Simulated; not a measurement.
BaAl2 (cubic Laves, MgCu2 type)

```
BaAl2
1.0
    0.00000     4.25405     4.25405
    4.25405     0.00000     4.25405
    4.25405     4.25405     0.00000
Ba Al
2 4
Direct
  0.00000   0.00000   0.00000
  0.25000   0.25000   0.25000
  0.62500   0.62500   0.62500
  0.12500   0.62500   0.62500
  0.62500   0.62500   0.12500
  0.62500   0.12500   0.62500
```

Equation-of-state scan: isotropic scaling of the cell above, V₀ being its volume. Symmetry pins the atoms to their sites.

Calculation: r2SCAN (plane waves to 500 eV, PAW, scalar-relativistic). k mesh 10×10×10 (Γ-centred), Fermi-Dirac smearing 0.05 eV. Stress and pressure are positive under compression. BaAl2 was relaxed with its symmetry unable to fall. This structure of BaAl2 comes from the Materials Project and wasn't matched to a measured cell, so whether it has been observed is unchecked.

At one point of the scan the stress tensor (GPa) is:

```
   -2.3      0.0      0.0
    0.0     -2.3      0.0
    0.0      0.0     -2.3
```

Q: Which point is it?
(A) V/V₀ = 1.040
(B) V/V₀ = 1.060
(C) V/V₀ = 1.020
(D) V/V₀ = 1.100

A: B, V/V₀ = 1.060

(Under strain, the slope of the energy per volume gives the stress and its curvature an elastic modulus.)
